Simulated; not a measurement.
**How far is this BaNbCu₂ from the hull?**

All numbers below come from DFT PBE, scalar-relativistic, plane waves, PAW. Settings: cutoff 420 eV, Γ-centred meshes spaced at most about 0.3 Å⁻¹, and about 0.25 Å⁻¹ or finer for metals (2π included), Gaussian smearing. Spin is collinear in cells that carry moments; the others ran without spin or lost their moments.

Formation energies are uncorrected and refer to the elements' standard structures at the same level.

All energies are static (0 K, no zero-point motion). Another magnetic order may lie lower.

The competitors are the elements and 3 reference phases of this chemical system (from databases or known types: BaCu, BaCu13, Nb3Cu), relaxed at the same level; other known phases may be missing.

The candidate was reached from: GaCo2Ni type (P4/mmm).

Space group P4/mmm (No. 123). a = 5.099 Å, b = 5.099 Å, c = 3.161 Å, α = 90.00°, β = 90.00°, γ = 90.00°
```tsv
atom	site	symmetry	x	y	z
Ba	1a	4/mmm	0.0000	0.0000	0.0000
Nb	1c	4/mmm	0.5000	0.5000	0.0000
Cu	2e	mmm.	0.0000	0.5000	0.5000
```

The lowest competing mixture at this composition:

```tsv
phase	space group	source	share of atoms	ΔE_f (eV/atom)
Nb	-	element	0.2500	0.000
BaCu13	Fm-3c (No. 226)	Materials Project	0.2917	-0.022
BaCu	P6_3/mmc (No. 194)	Materials Project	0.4583	-0.084
```

Task: What are the hull's energy here, the candidate's formation energy and its margin?

Result: The hull lies at -0.045 eV/atom, the weighted sum of the last column. The candidate has 0.581 eV/atom, which is 0.63 eV/atom above it. The candidate matches no cell in the subsets of the Crystallography Open Database and the Materials Project at hand. The margin is far too high for a likely synthesis. It carries parallel moments up to 1.1 μB.
